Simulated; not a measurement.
Given:

KYO2:
```cif
data_K3O6Y3
_chemical_formula_sum 'K3 Y3 O6'
_space_group_name_H-M_alt 'R-3m :H'
_space_group_IT_number 166
_space_group_name_Hall '-R 3 2"'
_cell_length_a 3.47905
_cell_length_b 3.47905
_cell_length_c 18.75287
_cell_angle_alpha 90.000
_cell_angle_beta 90.000
_cell_angle_gamma 120.000
loop_
_atom_site_label
_atom_site_type_symbol
_atom_site_symmetry_multiplicity
_atom_site_Wyckoff_symbol
_atom_site_fract_x
_atom_site_fract_y
_atom_site_fract_z
_atom_site_occupancy
K1 K 3 a 0.00000 0.00000 0.00000 1
Y1 Y 3 b 0.00000 0.00000 0.50000 1
O1 O 6 c 0.00000 0.00000 0.22839 1
```
(The calculation used a cell of 4 atoms; values per cell refer to that cell.)

This is the PBE-relaxed structure.

Task: All from PBE (plane waves, PAW), unless another level is named. Give the band gap.

Result: 4.05 eV (indirect).

Task: Give the formation energy from the elements (no fitted shifts).

Result: -2.74 eV/atom.

Task: Give the smallest direct gap on the standard path.

Result: 4.14 eV.

Task: Give the conduction-band minimum.

Result: at F (3 equivalent valleys).

The workflow started from a Materials Project entry (that database holds measured and hypothetical structures alike); the Crystallography Open Database copy checked does not list it. Whether it is the stable phase at ambient conditions was not checked. The PBE relaxation kept the symmetry of its start; its stability against distortions is not shown here. The run is not spin-polarised. The references are the lowest solids computed at this level, not always the standard phases (solids in place of the gases). Scalar-relativistic: spin–orbit coupling is off unless named, which matters more the heavier the elements.

Potentials: the later of the program's two PAW sets.
